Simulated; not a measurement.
Cu₃Au (Cu3Au type, Pm-3m) at seven volumes, the unnamed program at the r²SCAN level (PAW), scaled uniformly. One row is withheld.

| V (Å³/atom) | P (GPa) |
|---|---|
| 11.848 | 19.50 |
| 12.239 | 11.74 |
| 12.629 | ? |
| 13.020 | -0.01 |
| 13.410 | -4.39 |
| 13.801 | -8.01 |
| 14.192 | -10.99 |

Problem. Fit the shown pressures and predict the withheld one.

Solution. P = (3/2)B₀(x^(7/2) − x^(5/2))[1 + (3/4)(B′ − 4)(x − 1)] with x = (V₀/V)^(2/3). Least squares on the six rows gives V₀ = 13.020 Å³/atom, B₀ = 161 GPa, B′ = 5.36. At V = 12.629, x = 1.0205 and P = 5.33 GPa. The run itself gave 5.31 GPa.

Symmetry was held in the r²SCAN relaxation; of distortions, only those at the zone centre were tested. No spin polarisation was allowed. Scalar-relativistic: spin–orbit coupling is off unless named, which matters more the heavier the elements.

Potentials: the later of the program's two PAW sets.
